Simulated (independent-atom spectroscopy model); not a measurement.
**BaTl₃Au: electron backscattering and penetration**

Material: BaTl₃Au, density 9.815 g/cm³ (from a DFT-relaxed cell). Monte Carlo simulation with 6000 electron tracks, free-atom Dirac elastic cross sections and the Joy-Luo stopping power; no straggling, secondaries or channelling.

Beam tilt 60° from the normal.

| beam (keV) | backscatter coefficient | mean exit energy / beam energy | depth holding 99 % of tracks (nm) | median deposition depth (nm) | radius holding 90 % of exits (nm) |
| --- | --- | --- | --- | --- | --- |
| 7 | 0.62 | 0.81 | 200 | 46 | 110 |
| 20 | 0.64 | 0.83 | 950 | 240 | 500 |
| 50 | 0.65 | 0.85 | 4000 | 1100 | 2100 |

Run: 1.8 s of CPU time on 1 thread of Intel(R) Xeon(R) Processor @ 2.60GHz (shared host), peak memory 0.87 GiB.
